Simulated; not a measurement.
Here is the system:

ZnO:
Space group P6₃mc (No. 186); a = b = 3.187 Å, c = 5.153 Å, α = β = 90.00°, γ = 120.00°

| atom | site | symmetry | x | y | z |
|---|---|---|---|---|---|
| Zn | 2b | 3m. | 0.3333 | 0.6667 | 0.0010 |
| O | 2b | 3m. | 0.3333 | 0.6667 | 0.3793 |

This is the LDA-relaxed structure.

Q: All from LDA (plane waves, PAW), unless another level is named. Estimate the largest static χ(2) component.

A: 100 pm/V.

Q: Give the electronic dielectric constant ε∞ (DFPT).

A: 5.07 (xx = yy), 5.12 (zz).

Q: And the Born charges (a third of the trace)?

A: Zn +2.10, O -2.10 e.

Space group P6_3mc (wurtzite). The cell was relaxed with LDA under the symmetry of its start; phonons on a q-mesh show no instability.

Potentials: the earlier of the program's two PAW sets. The files were generated under PBE; for other functionals the program regenerates the frozen cores, and for LDA and PBEsol the local potential too.
